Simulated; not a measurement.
# Is this ScTa3F stable against decomposition?

All numbers below come from DFT PBE, scalar-relativistic, plane waves, PAW. All cells share a 420 eV cutoff and Γ-centred k meshes spaced at most about 0.3 Å⁻¹ (about 0.25 or finer for metals, 2π included). No spin polarisation.

The zero of energy is the elements' standard structures at the same level (F₂ as a molecule); no fitted shifts are applied.

All energies are static (0 K, no zero-point motion). Spin–orbit coupling, which can matter for Ta, is left out. A magnetic state wasn't ruled out in cells without spin, among them ScTa3F P4mm.

The competitors are the elements and 3 reference phases of this chemical system (from databases or known types: ScF3, TaF3, TaF5), relaxed at the same level; other known phases may be missing.

The candidate was reached from: PrBPt3 type (P4mm).

```cif
data_structure
_symmetry_space_group_name_H-M 'P4mm'
_symmetry_Int_Tables_number 99
_cell_length_a 4.0533
_cell_length_b 4.0533
_cell_length_c 5.6127
_cell_angle_alpha 90.000
_cell_angle_beta 90.000
_cell_angle_gamma 90.000
_cell_volume 92.21
loop_
_atom_site_label
_atom_site_type_symbol
_atom_site_symmetry_multiplicity
_atom_site_Wyckoff_symbol
_atom_site_fract_x
_atom_site_fract_y
_atom_site_fract_z
_atom_site_occupancy
Sc1 Sc 1 a 0.00000 0.00000 0.03627 1
Ta1 Ta 2 c 0.00000 0.50000 0.46406 1
Ta2 Ta 1 b 0.50000 0.50000 0.10500 1
F1 F 1 b 0.50000 0.50000 0.70321 1
```

The lowest competing mixture at this composition:

```
phase      space group             source  share of atoms  ΔE_f (eV/atom)
   Sc                -            element          0.1333           0.000
   Ta                -            element          0.6000         -0.0011
 ScF3  Pm-3m (No. 221)  Materials Project          0.2667          -3.968
```

The lowest database cell of Ta (-0.0011) lies slightly below the reference, hence the non-zero entry.

Question: What are the hull's energy here, the candidate's formation energy and its margin?

Answer: The hull lies at -1.059 eV/atom, the weighted sum of the last column. The candidate has -0.060 eV/atom, which is 1.00 eV/atom above it. The candidate matches no cell in the subsets of the Crystallography Open Database and the Materials Project at hand. The margin is far too high for a likely synthesis.
